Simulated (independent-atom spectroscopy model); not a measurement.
## Ion backscattering of K₃Mo₂BrO₇

Material: K₃Mo₂BrO₇, density 3.183 g/cm³ (from a DFT-relaxed cell). Calculated for a thin film: kinematic factor at the mean atomic weight, Rutherford cross section in the laboratory frame with L'Ecuyer screening, area = atoms × cross section. Energy loss, isotope splitting and nuclear resonances are left out, resolution is ideal, and atoms about as light as the ion give no peak.

Conditions: 2.3 MeV ⁴He ions, scattering angle 170°.

| energy (keV) | assignment | relative intensity | kinematic factor | cross section (b/sr) |
| --- | --- | --- | --- | --- |
| 834 | O | 11.3 | 0.3625 | 0.0560 |
| 1530 | K | 30.3 | 0.6651 | 0.351 |
| 1885 | Br | 34.7 | 0.8195 | 1.21 |
| 1949 | Mo | 100.0 | 0.8473 | 1.74 |

Question: How do the shares of the listed intensity compare with the atomic fractions?

Answer: Mo: 56.7 % of the intensity, 15.4 % of the atoms; Br: 19.7 % of the intensity, 7.7 % of the atoms; K: 17.2 % of the intensity, 23.1 % of the atoms; O: 6.4 % of the intensity, 53.8 % of the atoms. The Rutherford cross section grows roughly as Z².
